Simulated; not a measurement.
A run. Input:

Input:
```yaml
crystal:
  lattice:
    - [0.0, 3.1007569254, 3.1007569254]
    - [3.1007569254, 0.0, 3.1007569254]
    - [3.1007569254, 3.1007569254, 0.0]
  atoms:
    - { symbol: La, position: [0.0, 0.0, 0.0] }
    - { symbol: As, position: [0.5, 0.5, 0.5] }
kpoints:
  mp_grid: { grid: [8, 8, 8] }
hamiltonian:
  xc: r2scan
  pseudopotentials: { kind: paw }
scf:
  occupations: { method: gaussian, width: 0.01 }
relax:
  f_tol: 0.01
  max_steps: 60
  cell: { stress_tol: 0.008 }
output: { eigenvalues: true }
```

Output (shortened):

```
Pseudopotential: La, paw, valence charge 11
Pseudopotential: As, paw, valence charge 15
Functional definition: r2SCAN
Crystal: 2 atoms, lattice volume = 59.626 Å³
Basis set: ecut = 500 eV, 1459 PW (Γ), exchange–correlation on 128×128×128 points (64 copies of the dense FFT grid, shifted against one another)
Bands: 17, of which v1, the nominal top of the filled ones, is band 13 counted from 1 (12 counted from 0)
Symmetry: 48 space group operations
Space group: Fm-3m (ITA 225), of the structure as read, at distance tolerance 3.9e-5 Å
k-points: 29 of 512
SCF iter   1: F=—  HF=-11132.924258 eV  |F-HF|=—  |Δ(HF+E_count)|=         —  Δρ=9.51e-3  dr2=1.23e-1  dr2_τ=6.54e-3  ethr=1.77e-3  ⟨swp⟩=4.7  Hψ=2092  notcnv=0
preconditioner: auto → none
SCF iter   2: F=—  HF=-11132.935960 eV  |F-HF|=—  |Δ(HF+E_count)|=   1.17e-2  Δρ=3.66e-3  dr2=1.42e-2  dr2_τ=1.79e-3  ethr=4.74e-4  ⟨swp⟩=3.9  Hψ=1366  notcnv=0
SCF iter   3: F=—  HF=-11132.931553 eV  |F-HF|=—  |Δ(HF+E_count)|=   4.41e-3  Δρ=1.35e-3  dr2=7.22e-4  dr2_τ=2.58e-5  ethr=5.48e-5  ⟨swp⟩=4.1  Hψ=1110  notcnv=0
SCF iter   4: F=—  HF=-11132.931856 eV  |F-HF|=—  |Δ(HF+E_count)|=   3.04e-4  Δρ=2.56e-4  dr2=5.75e-5  dr2_τ=1.79e-6  ethr=2.78e-6  ⟨swp⟩=2.3  Hψ=739  notcnv=0
SCF iter   5: F=—  HF=-11132.931842 eV  |F-HF|=—  |Δ(HF+E_count)|=   1.45e-5  Δρ=6.97e-5  dr2=5.02e-6  dr2_τ=3.72e-8  ethr=2.21e-7  ⟨swp⟩=2.0  Hψ=623  notcnv=0
SCF iter   6: F=—  HF=-11132.931841 eV  |F-HF|=—  |Δ(HF+E_count)|=   1.16e-6  Δρ=9.65e-6  dr2=1.02e-7  dr2_τ=3.47e-9  ethr=1.93e-8  ⟨swp⟩=2.0  Hψ=613  notcnv=0
SCF iter   7: F=-11132.931841 eV  HF=-11132.931841 eV  |F-HF|=5.96e-9  |Δ(HF+E_count)|=  8.17e-10  Δρ=2.73e-6  dr2=7.75e-9  dr2_τ=1.43e-10  ethr=3.85e-10  ⟨swp⟩=5.2  Hψ=2363  notcnv=0
SCF 1 converged in 7 iterations: F = -11132.931841 eV  dr2 = 7.75e-9
relax step   1: F+E_penalty+E_count = -11132.93184068 eV  Δ(F+E_penalty+E_count) = +0.000e0 eV  max|allowed force component| = 0.0 eV/Å  Δτ_max = 0.0000 Å  P = +0.029 GPa  Ω = 59.626 Å³  (7 SCF iters, dr2 threshold 1.00e-7 eV, accepted)
Crystal: 2 atoms, lattice volume = 59.676 Å³
iter 1 solved again at ethr=3.77e-9 eV; its pass at ethr=3.10e-3 eV (dr2=9.80e-7 eV) is discarded
SCF iter   1: F=—  HF=-11132.931824 eV  |F-HF|=—  |Δ(HF+E_count)|=         —  Δρ=3.27e-5  dr2=1.06e-6  dr2_τ=1.65e-6  ethr=3.77e-9  ⟨swp⟩=2.2  Hψ=3678  notcnv=0
preconditioner: auto → none
SCF iter   2: F=—  HF=-11132.931833 eV  |F-HF|=—  |Δ(HF+E_count)|=   9.26e-6  Δρ=2.01e-5  dr2=4.24e-7  dr2_τ=1.63e-8  ethr=3.77e-9  ⟨swp⟩=2.4  Hψ=753  notcnv=0
SCF iter   3: F=—  HF=-11132.931833 eV  |F-HF|=—  |Δ(HF+E_count)|=   8.93e-8  Δρ=9.34e-6  dr2=4.84e-8  dr2_τ=1.36e-9  ethr=1.63e-9  ⟨swp⟩=2.0  Hψ=609  notcnv=0
SCF iter   4: F=—  HF=-11132.931833 eV  |F-HF|=—  |Δ(HF+E_count)|=   1.02e-8  Δρ=2.13e-6  dr2=2.64e-9  dr2_τ=1.60e-10  ethr=1.86e-10  ⟨swp⟩=2.0  Hψ=609  notcnv=0
SCF iter   5: F=-11132.931833 eV  HF=-11132.931833 eV  |F-HF|=2.73e-10  |Δ(HF+E_count)|=  1.78e-10  Δρ=8.74e-7  dr2=7.34e-10  dr2_τ=1.19e-11  ethr=8.27e-12  ⟨swp⟩=4.0  Hψ=1705  notcnv=0
SCF 2 converged in 5 iterations: F = -11132.931833 eV  dr2 = 7.34e-10
relax step   2: F+E_penalty+E_count = -11132.93183312 eV  Δ(F+E_penalty+E_count) = +7.560e-6 eV  max|allowed force component| = 0.0 eV/Å  Δτ_max = 0.0000 Å  P = -0.029 GPa  Ω = 59.676 Å³  energy of the carried Pulay correction = -7.582e-6 eV  (5 SCF iters, …
Crystal: 2 atoms, lattice volume = 59.651 Å³
iter 1 solved again at ethr=9.71e-10 eV; its pass at ethr=3.10e-3 eV (dr2=2.53e-7 eV) is discarded
SCF iter   1: F=—  HF=-11132.931837 eV  |F-HF|=—  |Δ(HF+E_count)|=         —  Δρ=1.62e-5  dr2=2.74e-7  dr2_τ=4.12e-7  ethr=9.71e-10  ⟨swp⟩=2.1  Hψ=3648  notcnv=0
preconditioner: auto → none
SCF iter   2: F=—  HF=-11132.931839 eV  |F-HF|=—  |Δ(HF+E_count)|=   2.32e-6  Δρ=1.01e-5  dr2=1.08e-7  dr2_τ=4.29e-9  ethr=9.71e-10  ⟨swp⟩=2.4  Hψ=740  notcnv=0
SCF iter   3: F=—  HF=-11132.931839 eV  |F-HF|=—  |Δ(HF+E_count)|=   2.31e-8  Δρ=4.64e-6  dr2=1.19e-8  dr2_τ=3.33e-10  ethr=4.14e-10  ⟨swp⟩=2.0  Hψ=609  notcnv=0
SCF iter   4: F=-11132.931839 eV  HF=-11132.931839 eV  |F-HF|=1.09e-10  |Δ(HF+E_count)|=   2.62e-9  Δρ=1.05e-6  dr2=6.36e-10  dr2_τ=3.80e-11  ethr=8.23e-12  ⟨swp⟩=3.0  Hψ=1950  notcnv=0
SCF 3 converged in 4 iterations: F = -11132.931839 eV  dr2 = 6.36e-10
relax step   3: F+E_penalty+E_count = -11132.93183920 eV  Δ(F+E_penalty+E_count) = -6.077e-6 eV  max|allowed force component| = 0.0 eV/Å  Δτ_max = 0.0000 Å  P = +0.000 GPa  Ω = 59.651 Å³  energy of the carried Pulay correction = -3.796e-6 eV  (4 SCF iters, …
Crystal: 2 atoms, lattice volume = 59.651 Å³
iter 1 solved again at ethr=7.03e-8 eV; its pass at ethr=3.10e-3 eV (dr2=1.83e-5 eV) is discarded
SCF iter   1: F=—  HF=-11132.931842 eV  |F-HF|=—  |Δ(HF+E_count)|=         —  Δρ=1.33e-6  dr2=1.07e-9  dr2_τ=8.48e-11  ethr=7.03e-8  ⟨swp⟩=3.3  Hψ=3576  notcnv=0
preconditioner: auto → none
SCF iter   2: F=—  HF=-11132.931843 eV  |F-HF|=—  |Δ(HF+E_count)|=   9.01e-7  Δρ=8.12e-7  dr2=3.23e-10  dr2_τ=1.46e-11  ethr=4.10e-12  ⟨swp⟩=3.8  Hψ=1339  notcnv=0
SCF iter   3: F=—  HF=-11132.931843 eV  |F-HF|=—  |Δ(HF+E_count)|=  3.66e-10  Δρ=5.39e-7  dr2=7.10e-11  dr2_τ=5.91e-12  ethr=1.24e-12  ⟨swp⟩=2.0  Hψ=870  notcnv=0
SCF iter   4: F=—  HF=-11132.931843 eV  |F-HF|=—  |Δ(HF+E_count)|=  3.09e-11  Δρ=2.70e-7  dr2=5.09e-11  dr2_τ=2.66e-12  ethr=2.73e-13 (applied; sched 1.00e-12)  ⟨swp⟩=2.0  Hψ=870  notcnv=0
SCF iter   5: F=—  HF=-11132.931843 eV  |F-HF|=—  |Δ(HF+E_count)|=  3.82e-11  Δρ=1.04e-7  dr2=5.16e-12  dr2_τ=8.05e-14  ethr=1.96e-13 (applied; sched 1.00e-12)  ⟨swp⟩=2.0  Hψ=870  notcnv=0
SCF iter   6: F=-11132.931843 eV  HF=-11132.931843 eV  |F-HF|=5.46e-12  |Δ(HF+E_count)|=  1.82e-11  Δρ=1.33e-8  dr2=7.94e-14  dr2_τ=1.00e-14  ethr=1.00e-12  ⟨swp⟩=3.8  Hψ=2330  notcnv=0
SCF 4 converged in 6 iterations: F = -11132.931843 eV  dr2 = 7.94e-14
relax step   4: F+E_penalty+E_count = -11132.93184263 eV  Δ(F+E_penalty+E_count) = -3.438e-6 eV  max|allowed force component| = 0.0 eV/Å  Δτ_max = 0.0000 Å  P = +0.000 GPa  Ω = 59.651 Å³  stress off target by 4.73e-5 GPa  SCF on the basis re-selected at this …
basis re-selected at this cell: Δ(F+E_penalty+E_count) = -3.438e-6 eV, ΔP = +0.000 GPa vs the last step
the relaxation is at rest under the 48 symmetry operations that the run kept from its start: a minimum is not shown …
SCF converged after 6 iterations
Free energy (F): -11132.931843 eV
Harris-Foulkes:  -11132.931843 eV  (|F-HF|=5.46e-12)
Internal energy: -11132.931843 eV  (E = F + TS)
E sigma→0 (E₀):  -11132.931843 eV
Fermi energy:    9.707936 eV
--- Per-component energies (eV) ---
  E_band       = -288.869524
  E_kinetic    = 294.660838
  E_local      = -2265.794660  (includes V_loc(G=0)·N_el)
  E_nonlocal   = -576.037126
  E_hartree    = 1167.177317
  E_xc         = -207.064459
  E_vxc        = -245.160679  (∫ρ·V_xc dr)
  E_paw        = -7285.568189  (= ΣΔE_a)
  E_vpaw       = 156.809880  (= ΣTr[D̂ρ^β])
  E_aug_tail   = -0.000006  (compensation charges beyond the density's cutoff)
  E_vtau       = 12.297594  (kinetic-family band-sum trace: ∫τ·v_τ [+ j·A + Jᵃ·Aᵃ] dr)
  E_ewald      = -2258.916662
  E_core_change = -1.388895  (= ΣΔE_core)
  E_smearing   =  0.000000  (= −TS)
  E_closure    = 0.000000  (closes the sum)
  Σ components = -11132.931843   (vs F -11132.931843, Δ=0.00e0)
  [band-id]    e_kinetic+e_local+e_nonlocal+2·e_hartree+e_vxc+e_vpaw+e_augmentation_tail+e_vtau = -288.869525   (vs E_band -288.869524, Δ=-1.13e-6)
--- Forces (eV/Å), atoms counted from 1 ---
  atom   1  La     0.00000000     0.00000000     0.00000000
  atom   2  As     0.00000000     0.00000000     0.00000000
  max |Σ_I F_I| component: 0.0 eV/Å
--- Stress (GPa, compression-positive) ---
        0.000047       0.000000       0.000000
        0.000000       0.000047       0.000000
        0.000000       0.000000       0.000047
  P = ⅓ Tr σ = 0.0000 GPa (0.000 kbar)
--- Band table (eV; the first three rows and the last of 29) ---
  k-point 0: bands = ["-24.9153", "-24.9153", "-24.9039", "-24.9039", "-24.9039", "-23.6297", "-6.7542", "-6.7542", "-6.7542", "-0.6067", "9.6688", "9.6688", "9.6688", "11.5169", "11.5169", "11.5169", "12.3165"]
  k-point 1: bands = ["-24.9154", "-24.9154", "-24.9039", "-24.9039", "-24.9039", "-23.6245", "-6.8450", "-6.7583", "-6.7583", "-0.4267", "8.9504", "9.2255", "9.2255", "11.5335", "11.7137", "11.7137", "12.4858"]
  k-point 2: bands = ["-24.9155", "-24.9155", "-24.9039", "-24.9038", "-24.9038", "-23.6119", "-7.0501", "-6.7680", "-6.7680", "0.0133", "7.7447", "8.5138", "8.5138", "11.6651", "12.1221", "12.1221", "12.6439"]
  k-point 28: bands = ["-24.9215", "-24.9154", "-24.9037", "-24.9037", "-24.9033", "-23.5754", "-7.0198", "-7.0198", "-6.9520", "0.0897", "7.8093", "8.4085", "8.4085", "11.9521", "11.9521", "12.6159", "12.6159"]
--- Relaxed structure (3 steps of the walk, 3 accepted, 1 SCFs on fresh bases) ---
  F+E_penalty+E_count = -11132.93184263 eV   max|allowed force component| = 0.0 eV/Å   (the final SCF, on the basis selected at the relaxed cell)
  cell:  # Å, volume = 59.6508 Å³
    - [0.0, 3.101192049691228, 3.101192049691228]
    - [3.101192049691228, 0.0, 3.101192049691228]
    - [3.101192049691228, 3.101192049691228, 0.0]
  atoms:
    - { symbol: La, position: [0.0, 0.0, 0.0] }
    - { symbol: As, position: [0.49999999999999994, 0.49999999999999994, 0.49999999999999994] }
```

Cost: around 26 core-seconds (rough) on shared cores.

The workflow started from a Materials Project entry (that database holds measured and hypothetical structures alike); the Crystallography Open Database files this formula in space group No. 225, but the cells were not matched. Whether it is the stable phase at ambient conditions was not checked. The r²SCAN relaxation kept the symmetry of its start; whether a distortion lowers the energy is not shown. Scalar-relativistic: spin–orbit coupling is off unless named, which matters more the heavier the elements.

Potentials: the later of the program's two PAW sets.

The program is a plane-wave DFT code.
